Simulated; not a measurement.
Mn₃Ir in space group P6_3/mmc (No. 194; Mn on 6h, Ir on 2c) at seven volumes, non-magnetic PBEsol (plane waves, PAW), shape and atoms relaxed at each. One row is withheld.

| V (Å³/atom) | P (GPa) |
|---|---|
| 10.264 | 38.54 |
| 10.602 | 23.46 |
| 10.941 | ? |
| 11.279 | -0.02 |
| 11.617 | -9.05 |
| 11.956 | -16.63 |
| 12.294 | -22.97 |

**Question.** Fit the shown pressures and predict the withheld one.

**Answer.** Third-order Birch–Murnaghan: P = (3/2)B₀(x^(7/2) − x^(5/2))[1 + (3/4)(B′ − 4)(x − 1)] with x = (V₀/V)^(2/3). Least squares on the six rows gives V₀ = 11.278 Å³/atom, B₀ = 327.0 GPa, B′ = 4.75. At V = 10.941, x = 1.0204 and P = 10.66 GPa. The run itself gave 10.72 GPa.

The first step of the workflow began from a Materials Project structure, measured or hypothetical; the Crystallography Open Database copy checked does not list it. Its standing as an ambient phase is unchecked. The PBEsol relaxation kept the symmetry of its start; its stability against distortions is not shown here. The workflow began spin-polarised and lost its moments, so all seven volumes are non-magnetic. Real Mn₃Ir, in its cubic phase, is an antiferromagnet with large Mn moments, and no antiferromagnetic order is shown here: V₀, B₀ and B′ describe the non-magnetic state, not the real material. Spin–orbit coupling is left out wherever it is not named.

Potentials: the earlier of the program's two PAW sets. The files were generated under PBE; for other functionals the program regenerates the frozen cores, and for LDA and PBEsol the local potential too.
